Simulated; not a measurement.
The relaxed structure here is a generated cell of Te2Mo: the first start was made by placing the elements on the sites of a structure type, and the end was not matched to a known phase here, so it may be hypothetical. Known forms of Te2Mo include space group No. 194.

One stationary structure of Te2Mo. Space group P6₂22 (No. 180), AFLOW prototype AB2_hP9_180_d_j (C40, as in CrSi2). Calculation: r2SCAN (plane waves to 500 eV, PAW, scalar-relativistic).

```cif
data_Mo3Te6
_chemical_formula_sum 'Mo3 Te6'
_space_group_name_H-M_alt 'P6222'
_space_group_IT_number 180
_space_group_name_Hall 'P 62 2 (0 0 4)'
_cell_length_a 5.21762
_cell_length_b 5.21762
_cell_length_c 8.56387
_cell_angle_alpha 90.000
_cell_angle_beta 90.000
_cell_angle_gamma 120.000
loop_
_atom_site_label
_atom_site_type_symbol
_atom_site_symmetry_multiplicity
_atom_site_Wyckoff_symbol
_atom_site_fract_x
_atom_site_fract_y
_atom_site_fract_z
_atom_site_occupancy
Mo1 Mo 3 c 0.50000 0.00000 0.00000 1
Te1 Te 6 i 0.17296 0.34591 0.00000 1
```

* **Volume per atom**: 22.43 Å³
* **Density**: 8.66 g/cm³
* **Band gap**: no gap (metallic)
* **Density of states at the Fermi level**: about 1.1 states/eV/atom (0.05 eV Fermi–Dirac broadening, 10×10×6 k-mesh)
* **Shortest distances**: Mo–Te 2.96 Å; Te–Te 2.96 Å
* **k-mesh**: 10×10×6

Band energies at high-symmetry points (eV from the Fermi level; labels of this space group; no spin-orbit coupling), from −5 eV up to 1.7 eV:

```csv
point,energies
Γ,-3.79 -3.37 -3.37 -3.16 -2.66 -2.66 -1.12 -0.99 -0.62 -0.62 -0.06 -0.06 0.02 0.07 0.50 0.50 1.04 1.29 1.29 1.33 1.49 1.50 1.50
M,-4.60 -4.58 -3.41 -3.07 -2.87 -2.64 -2.44 -1.59 -1.37 -1.28 -1.12 -0.88 -0.64 -0.58 -0.20 -0.20 -0.08 0.28 0.38 0.42 0.55 1.56 1.67
K,-4.51 -4.51 -4.01 -4.01 -3.47 -3.47 -3.30 -3.21 -2.41 -2.41 -0.83 -0.58 -0.58 -0.37 -0.33 0.02 0.02 0.28 0.28 0.64 0.64 0.66 0.68 1.10 1.10 1.20
A,-3.69 -3.69 -3.16 -3.04 -3.04 -2.79 -2.79 -2.24 -1.40 -1.40 -1.23 -0.03 0.23 0.32 0.32 0.35 0.35 1.05 1.34 1.34 1.45 1.46 1.46 1.57 1.57
L,-4.83 -3.59 -3.04 -2.99 -2.64 -2.43 -2.21 -1.78 -1.19 -0.89 -0.52 -0.49 -0.39 -0.31 0.02 0.11 0.22 0.31 0.33 1.17 1.45
H,-3.91 -3.89 -3.89 -3.80 -2.48 -2.48 -2.03 -1.81 -1.81 -1.24 -1.24 -0.19 0.14 0.14 0.28 0.32 0.32 0.60 0.75 0.93 0.93 1.23 1.23 1.25
```

Each Te has two Te neighbours at 2.96 Å, about as near as its closest Mo, so the cell holds no separate Te–Te pairs. No spin polarisation in the result. A magnetic state may lie lower.

The run could not lose the symmetry of its start, so the end can be a saddle point.
